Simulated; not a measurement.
Relaxed-ion elastic tensor of SiC (rock salt, Fm-3m) in GPa (Voigt order), the unnamed program at the PBEsol level (PAW); density 4.06 g/cm³, 8.20 Å³ per atom.

```
429  173  173  0.0  0.0  0.0
173  429  173  0.0  0.0  0.0
173  173  429  0.0  0.0  0.0
0.0  0.0  0.0  323  0.0  0.0
0.0  0.0  0.0  0.0  323  0.0
0.0  0.0  0.0  0.0  0.0  323
```

Is the crystal mechanically stable?

Yes: the smallest eigenvalue of C is 256 GPa.

Work out the Voigt, Reuss and Hill averages.

K_V = 258, K_R = 258, K_H = 258; G_V = 245, G_R = 201, G_H = 223 GPa.

Give Young's modulus, Poisson's ratio, Pugh's ratio and the universal anisotropy index.

E = 9KG/(3K + G) = 519 GPa; ν = 0.17; K/G = 1.16 (brittle by the Pugh limit of 1.75); A_U = 5G_V/G_R + K_V/K_R − 6 = 1.10.

Estimate the sound speeds and the Debye temperature.

v_l = √((K + 4G/3)/ρ) = 11700 m/s, v_t = √(G/ρ) = 7410 m/s, mean 8150 m/s; Θ = (h/k)(3n/4πV)^(1/3) v_m = 1200 K.

Give the Zener ratio and Young's modulus along [100], [110] and [111].

A = 2C44/(C11 − C12) = 2.52; 1/E = S11 − 2(S11 − S12 − S44/2)Γ with Γ = 0, 1/4, 1/3 gives 330, 539, 684 GPa.

This is a known high-pressure phase of the composition, computed here at zero pressure and temperature. Symmetry was held in the PBEsol relaxation; its stability against distortions is not shown here. Its formation energy is positive at this level, so the cell may be metastable or incomplete. As this level gives no gap, shear constants depend on the k-mesh and smearing (Fermi–Dirac, 0.1 eV here). On the denser mesh and wider smearing of the elastic run this cell carries a stress of 0.3 GPa.

Potentials: the later of the program's two PAW sets.
